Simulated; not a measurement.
# Stiff and light: specific stiffness

A short materials screen. The pitch of a micro-beam scales with √(E/ρ), and the ratio of shear to bulk modulus hints at brittleness.

WC serves as the reference. A doubly clamped beam 20 μm long and 500 nm thick, first flexural mode, no residual stress.

### Data

Computed with a plane-wave PAW program. K, G: PBEsol, elastic tensor, Hill average; density, volume per atom: PBEsol, relaxed cell.

The figures follow from the printed values by these rules: Pugh ratio k = G/K (over about 0.57 points to brittle, under it to ductile behaviour); E = 9KG/(3K + G); bar speed = √(E/ρ); f = 1.028 √(E/ρ) t/L², in MHz for km/s, nm and μm.

| crystal | K (GPa) | G (GPa) | density (g/cm³) | V (Å³/atom) | k = G/K | E (GPa) | bar speed (km/s) | beam frequency (MHz) |
|---|---|---|---|---|---|---|---|---|
| ZrC (rock salt) | 236 | 171 | 6.74 | 12.72 | 0.72 | 413.2 | 7.83 | 10.1 |
| GaAl2N3 (Cm, mS24) | 197 | 114 | 4.26 | 10.77 | 0.58 | 286.7 | 8.20 | 10.5 |
| Be2B (Fm-3m, cF12) | 148 | 116 | 2.03 | 7.86 | 0.78 | 275.9 | 11.66 | 15.0 |
| V2AlC (P6₃/mmc) | 184 | 140 | 5.01 | 11.68 | 0.76 | 335.0 | 8.18 | 10.5 |
| Cr2AlC (P6₃/mmc) | 201 | 143 | 5.50 | 10.78 | 0.71 | 346.8 | 7.94 | 10.2 |
| YB2 (P6/mmm, hP3) | 172 | 160 | 5.17 | 11.83 | 0.93 | 366.4 | 8.42 | 10.8 |
| WC (P-6m2), reference | 409 | 297 | 15.81 | 10.28 | 0.73 | 717.4 | 6.74 | 8.66 |

Runs started from generated or typed cells of the structure named: WC. Not checked to be the ambient phase: Be2B (Fm-3m, cF12); YB2 (P6/mmm, hP3). No claim is made that these are known or stable phases: GaAl2N3 (Cm, mS24). Run without spin polarisation: V2AlC, Cr2AlC. Spin–orbit coupling is left out unless named.

### Worked example

Worked for YB2 (P6/mmm, hP3):

- k = 160/172 = 0.93
- E = 9 × 172 × 160/(3 × 172 + 160) = 366.4 GPa
- bar speed: √(366.4/5.17) = 8.42 km/s
- f = 1.028 × 8.42 × 500/20² = 10.8 MHz

### Result

By beam frequency (highest first): Be2B (Fm-3m, cF12) (15.0 ± 0.32), YB2 (P6/mmm, hP3) (10.8 ± 0.22) ≈ GaAl2N3 (Cm, mS24) (10.5 ± 0.23) ≈ V2AlC (10.5 ± 0.22) ≈ Cr2AlC (10.2 ± 0.22) ≈ ZrC (10.1 ± 0.21), WC (8.66 ± 0.18). The ± follows from allowances picked for this note (K 5 %, G 5 %, density 1 %), carried to first order and added in quadrature; ≈ joins neighbours closer than their two ± added in quadrature. At the edge of that rule, so that a last digit could turn the call: YB2 (P6/mmm, hP3) and GaAl2N3 (Cm, mS24); Cr2AlC and V2AlC. On this figure 6 of 6 candidates do clearly better than the reference.

The usual expectation is that K falls with volume per atom (bulk modulus is bond energy per volume, so short bonds count steeply). These rows show no such trend (rank correlation 0.14 over 7 rows); without Be2B (Fm-3m, cF12) it is −0.37.

### Caveats

Polycrystal averages of solids that hold B, C, N, O or Si, with a universal anisotropy index under 0.8. Film stress and anchors shift real frequencies, and Pugh's ratio is a rule of thumb. Where several phases of a formula are at hand, those over 0.1 eV/atom above the lowest were not drawn (by r²SCAN where it compared them, else by the largest value; a layered or molecular lowest phase counts only with a dispersion term); other phases could lie lower still. Rows were sampled with a lean to familiar crystals, related or not, whatever their agreement with measurement; tables with many equal figures were not kept. Limits of the draw: G over 60 GPa and over half of K, three elements at most and B, C, N, O or Si among them, no carbonates, anisotropy index under 0.8; for moduli and speeds, an anisotropy index under 2.5, no layered crystals; no unfamiliar magnets, and cubic perovskites only if shown or known to be stable. As a rule kept out of such tables: 4f compounds, open-shell compounds run without a Hubbard term, cells found unstable in the tests at hand, cells close to a higher symmetry, and runs set to a pressure or over 12 % in volume from the crystal's fullest run.
